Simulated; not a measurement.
Ta:
```
Ta
1.0
    2.71418     0.00000     0.00000
   -1.35709     2.35055     0.00000
    0.00000     0.00000    26.00000
Ta
1
Direct
  0.00000   0.00000   0.50000
```
Free-standing layer in the xy plane with vacuum along z and no interaction between images.

Relaxed with r²SCAN+D4.

Q: All from plane-wave PAW r²SCAN+D4, unless another level is named. Give the electronic character.

A: metallic.

Q: Next, the work function?

A: 5.24 eV.

Space group P6/mmm (flat triangular-type). The layer was typed in or built on a layer type; whether it exists free-standing was not checked. It is flat by the symmetry kept. The cell was relaxed with r²SCAN+D4 under the symmetry of its start; whether a distortion lowers the energy is not shown. The workflow began spin-polarised and lost its moments. The cell computed holds one atom, so no antiferromagnetic order was within reach. The pairwise dispersion correction was not fitted to metals. Scalar-relativistic: spin–orbit coupling is off unless named, which matters more the heavier the elements.

Potentials: the later of the program's two PAW sets.
